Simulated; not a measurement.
## Calculated with an electronic-structure code: Na₃Hg, relaxation

The input file (plane waves):

```yaml
crystal:
  lattice:
    - [1.37665555, 2.38443505, 0.0]
    - [-1.37665555, 2.38443505, 0.0]
    - [0.0, 0.0, 4.87244221]
  atoms:
    - { symbol: Hg, position: [0.3333, 0.3334, 0.25] }
    - { symbol: Hg, position: [0.6666, 0.6667, 0.75] }
    - { symbol: Na, position: [0.0, 0.0, 0.25] }
    - { symbol: Na, position: [0.0, 0.0, 0.75] }
    - { symbol: Na, position: [0.3333, 0.3334, 0.583] }
    - { symbol: Na, position: [0.6666, 0.6667, 0.083] }
    - { symbol: Na, position: [0.3333, 0.3334, 0.917] }
    - { symbol: Na, position: [0.6667, 0.6667, 0.417] }
  symmetry: { tolerance: 0.0003 }
kpoints:
  mp_grid: { grid: [4, 4, 2], shift: [0, 0, 0] }
magnetization:
  spin_polarized: false
scf:
  occupations: { method: fermi_dirac }
  max_iter: 100
hamiltonian:
  pseudopotentials: { kind: paw }
  xc: pbesol
basis:
  ecutwfc: 420
output:
  forces: true
  stress: true
  eigenvalues: true
relax:
  max_steps: 40
  cell: {}
```

The command:

```bash
dft run input.yaml --threads 1 --pin off --max-ram 2560MiB --backend cpu --events-out ev --progress --plain --runs-dir out
```

Origin of the cell: a known structure type with other elements, at an estimated volume, so it need not be a known compound.

The smearing width isn't typed, so it takes its default of 0.1 eV.

Output (shortened):

```
SCF iter   1: F=—  HF=-35954.653297 eV  Δρ=5.49e-1  dr2=6.95e1  defer=8
SCF iter   2: F=—  HF=-35941.134427 eV  Δρ=2.85e-1  dr2=1.69e1  defer=21
SCF iter   3: F=—  HF=-35936.279822 eV  Δρ=3.95e-2  dr2=2.12e-1  defer=20
SCF iter   4: F=—  HF=-35936.266309 eV  Δρ=7.94e-3  dr2=6.78e-3  defer=20
SCF iter   5: F=—  HF=-35936.263836 eV  Δρ=1.08e-3  dr2=1.43e-4  defer=20
SCF iter   6: F=—  HF=-35936.263783 eV  Δρ=1.30e-4  dr2=3.29e-6  defer=20
SCF iter   7: F=—  HF=-35936.263672 eV  Δρ=2.21e-5  dr2=5.69e-8
SCF iter   8: F=-35936.263672 eV  HF=-35936.263672 eV  Δρ=5.03e-6  dr2=3.20e-9
Error: refused after 8 iterations: one_centre_occupation = 2.11e0 (threshold 2.00e0); read on the Na atom at site 3 (counted from 0), in its partial waves of l = 1. The loop had accepted its state. […]
```

Q: Why did it fail?

A: It holds a lattice far too small: `crystal.lattice` scaled. The run did not converge.

Time: 1.2 s of wall time on 1 CPU thread(s) of a shared host, from the program's own first density.
